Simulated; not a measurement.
**La2TeN2: settings compared**

input.yaml:

```yaml
crystal:
  lattice:
    - [0.0, 4.135361, 0.0]
    - [4.135361, 0.0, 0.0]
    - [2.06768, 2.06768, -6.575555]
  atoms:
    - { symbol: La, position: [0.346, 0.346, 0.308] }
    - { symbol: La, position: [0.654, 0.654, 0.692] }
    - { symbol: "N", position: [0.75, 0.25, 0.5] }
    - { symbol: "N", position: [0.25, 0.75, 0.5] }
    - { symbol: Te, position: [0.0, 0.0, 0.0] }
  symmetry: { tolerance: 0.0003 }
kpoints:
  mp_grid: { grid: [5, 5, 5], shift: [0, 0, 0] }
magnetization:
  spin_polarized: false
scf:
  occupations: { method: fermi_dirac }
hamiltonian:
  pseudopotentials: { kind: paw }
  xc: pbe
basis:
  ecutwfc: 420
output:
  forces: true
  stress: true
  eigenvalues: true
relax:
  max_steps: 40
  cell: {}
```

The command:

```bash
dft run input.yaml --threads 1 --pin off --max-ram 2560MiB --backend cpu --events-out ev --progress --plain --runs-dir out
```

Origin of the cell: a known structure type with other elements, at an estimated volume, so it need not be a known compound.

The smearing width isn't typed, so it takes its default of 0.1 eV.

Output of this run (shortened):

```
Pseudopotentials: kind: paw
Pseudopotential: La, paw, valence charge 11, recommended cutoff 420 eV (normal), La.paw
Pseudopotential: N, paw, valence charge 5, recommended cutoff 420 eV (normal), N.paw
Pseudopotential: Te, paw, valence charge 16, recommended cutoff 420 eV (normal), Te.paw
Functional definition: PBE
  exchange = pbe_x(kappa = kappa, mu = beta*pi^2/3)
  correlation = pbe_c(beta = beta)
Crystal: 5 atoms, lattice volume = 112.450 Å³
Basis set: ecut = 420 eV, 2185 PW (Γ), exchange–correlation on 60×60×100 points (8 copies of the dense FFT grid, shifted against one another)
Bands: 29, of which v1, the nominal top of the filled ones, is band 24 counted from 1 (23 counted from 0)
Symmetry: 16 space group operations
Space group: I4/mmm (ITA 139), of the structure as read, at distance tolerance 1.4e-3 Å
[… 7 lines left out …]
Initial density: superposition of atomic densities (neutral atoms: chi_scale 0, normalization atom), corrected by the library's trained network
Functional: x = pbe(κ = 0.804, μ = 0.219515), c = pbe(β = 0.066725)
SCF iter   1: F=—  HF=-20253.129908 eV  Δρ=7.11e-3  dr2=1.36e-1
SCF iter   2: F=—  HF=-20253.118152 eV  Δρ=2.88e-3  dr2=2.82e-2
SCF iter   3: F=—  HF=-20253.116938 eV  Δρ=7.55e-4  dr2=1.69e-3
SCF iter   4: F=—  HF=-20253.117047 eV  Δρ=3.53e-4  dr2=1.80e-4
SCF iter   5: F=—  HF=-20253.117076 eV  Δρ=9.12e-5  dr2=3.02e-5
SCF iter   6: F=—  HF=-20253.117117 eV  Δρ=2.95e-5  dr2=1.87e-6
SCF iter   7: F=—  HF=-20253.117117 eV  Δρ=9.00e-6  dr2=1.80e-7
SCF iter   8: F=-20253.117117 eV  HF=-20253.117117 eV  Δρ=4.60e-6  dr2=6.88e-8
relax step   1: F+E_penalty+E_count = -20253.117117 eV  Δ(F+E_penalty+E_count) = +0.000e0 eV  max|allowed force component| = 7.642e-1 eV/Å  Δτ_max = 0.0000 Å  P = +0.347 GPa  Ω = 112.450 Å³ […]
relax step   2: F+E_penalty+E_count = -20253.180828 eV  Δ(F+E_penalty+E_count) = -6.371e-2 eV  max|allowed force component| = 9.821e-1 eV/Å  Δτ_max = 0.1763 Å  P = +2.561 GPa  Ω = 118.203 Å³ […]
relax step   3: F+E_penalty+E_count = -20253.261341 eV  Δ(F+E_penalty+E_count) = -8.051e-2 eV  max|allowed force component| = 5.949e-2 eV/Å  Δτ_max = 0.0626 Å  P = -0.263 GPa  Ω = 119.202 Å³ […]
relax step   4: F+E_penalty+E_count = -20253.264474 eV  Δ(F+E_penalty+E_count) = -3.132e-3 eV  max|allowed force component| = 2.739e-2 eV/Å  Δτ_max = 0.0054 Å  P = -0.054 GPa  Ω = 119.320 Å³ […]
relax step   5: F+E_penalty+E_count = -20253.264492 eV  Δ(F+E_penalty+E_count) = -1.883e-5 eV  max|allowed force component| = 6.530e-4 eV/Å  Δτ_max = 0.0026 Å  P = +0.001 GPa  Ω = 119.380 Å³ […]
relax step   6: F+E_penalty+E_count = -20253.279571 eV  Δ(F+E_penalty+E_count) = -1.508e-2 eV  max|allowed force component| = 1.172e-3 eV/Å  Δτ_max = 0.0000 Å  P = +0.174 GPa  Ω = 119.380 Å³  stress off target by 3.93e-1 GPa […]
relax step   7: F+E_penalty+E_count = -20253.280027 eV  Δ(F+E_penalty+E_count) = -4.559e-4 eV  max|allowed force component| = 2.250e-3 eV/Å  Δτ_max = 0.0061 Å  P = +0.037 GPa  Ω = 120.028 Å³ […]
relax step   8: F+E_penalty+E_count = -20253.279928 eV  Δ(F+E_penalty+E_count) = +9.925e-5 eV  max|allowed force component| = 7.362e-5 eV/Å  Δτ_max = 0.0008 Å  P = -0.000 GPa  Ω = 120.145 Å³ […]
relax step   9: F+E_penalty+E_count = -20253.280731 eV  Δ(F+E_penalty+E_count) = -8.029e-4 eV  max|allowed force component| = 7.048e-5 eV/Å  Δτ_max = 0.0000 Å  P = +0.002 GPa  Ω = 120.145 Å³  stress off target by 1.48e-2 GPa […]
SCF 9 converged in 6 iterations: F = -20253.280731 eV  dr2 = 6.46e-12
basis re-selected at this cell: Δ(F+E_penalty+E_count) = -8.029e-4 eV, ΔP = +0.002 GPa vs the last step (what re-selecting the basis moved, of the pressure what is left beyond the Pulay corre […]
SCF converged after 6 iterations
Free energy (F): -20253.280731 eV
Harris-Foulkes:  -20253.280731 eV  (|F-HF|=7.28e-12)
Internal energy: -20253.137285 eV  (E = F + TS)
E sigma→0 (E₀):  -20253.209008 eV
Entropy (-TS):   -0.143445 eV (-28.689 meV/atom)
Fermi energy:    8.829143 eV
--- Per-component energies (eV) ---
  E_band       = -318.875083
  E_kinetic    = 822.475454
  E_local      = -2437.492010  (includes V_loc(G=0)·N_el)
  E_nonlocal   = -25.010449
  E_hartree    = 1209.233693
  E_xc         = -522.919699
  E_vxc        = -551.610583  (∫ρ·V_xc dr)
  E_paw        = -15750.010448  (= ΣΔE_a)
  E_vpaw       = -545.704912  (= ΣTr[D̂ρ^β])
  E_aug_tail   = 0.000028  (compensation charges beyond the density's cutoff)
  E_ewald      = -3549.413855
  E_smearing   = -0.143445  (= −TS)
  Σ components = -20253.280731   (vs F -20253.280731, Δ=0.00e0)
--- Forces (eV/Å), atoms counted from 1 ---
  atom   1  La    -0.000000    -0.000000    -0.000070
  atom   2  La     0.000000     0.000000     0.000070
  atom   3  N      0.000000    -0.000000    -0.000000
  atom   4  N     -0.000000     0.000000     0.000000
  atom   5  Te     0.000000    -0.000000     0.000000
  max |Σ_I F_I| component: 1.11e-16 eV/Å
--- Stress (GPa, compression-positive) ---
       -0.004819      -0.000000       0.000000
       -0.000000      -0.004819       0.000000
        0.000000       0.000000       0.014811
  P = ⅓ Tr σ = 0.0017 GPa (0.017 kbar)
--- Relaxed structure (7 steps of the walk, 7 accepted, 2 SCFs on fresh bases) ---
  F+E_penalty+E_count = -20253.280731 eV   max|allowed force component| = 7.048e-5 eV/Å   (the final SCF, on the basis selected at the relaxed cell)
  cell:  # Å, volume = 120.1450 Å³
    - [-2.956e-15, 4.100354, -1.558e-7]
    - [4.100354, -2.956e-15, -1.558e-7]
    - [2.050177, 2.050177, -7.146002]
  atoms:
    - { symbol: La, position: [0.336220, 0.336220, 0.327560] }
    - { symbol: La, position: [0.663780, 0.663780, 0.672440] }
    - { symbol: N, position: [0.75, 0.250000, 0.500000] }
    - { symbol: N, position: [0.250000, 0.75, 0.500000] }
    - { symbol: Te, position: [2.176e-19, 2.176e-19, -4.352e-19] }
```

The same input was run again with these changes:

1. `relax.f_tol` default → 0.001; `relax.max_displacement` default → 0.1; `kpoints.mp_grid.grid` [5, 5, 5] → [3, 3, 3]
2. `kpoints.mp_grid.grid` [5, 5, 5] → [2, 2, 2]; `basis.ecutwfc` 420 → "250 eV"
3. `basis.xc_grid` default → 2
4. `hamiltonian.xc` pbe → pbesol; `scf.convergence.dr2_threshold` default → 0.0001; `scf.n_extra_bands` default → 4

```csv
run,end,SCF iterations,volume (Å³/atom),max force component (eV/Å),moment (μB),ΔE(σ→0) (meV/atom)
base,converged,64,24.03,0.000,–,0
1,converged,69,24.12,0.000,–,-13.85
2,relaxation steps ran out,290,–,–,–,–
3,converged,64,24.03,0.000,–,0.00
4,converged,51,22.65,0.002,–,–
```

Energies are compared only where functional, datasets, charge and starting cell are the same.

Not properties of the system: run 1 (too coarse or loose: `kpoints.mp_grid.grid` = [3, 3, 3]), run 4 (too coarse or loose: `scf.convergence.dr2_threshold` = 0.0001).

Caveats of the base run: no spin, though holes on the anions or broken bonds may carry moments; no spin-orbit coupling, though heavy elements are present; the k mesh is coarse if the cell is a metal; the relaxation held the start's symmetry, so the end may be a saddle point.

Run 4: the SCF threshold is loose for forces.

The base run took 22 s on 1 thread of AMD EPYC 9R14 (Zen 4) (shared host), peak memory 0.49 GiB, from the program's own first density.
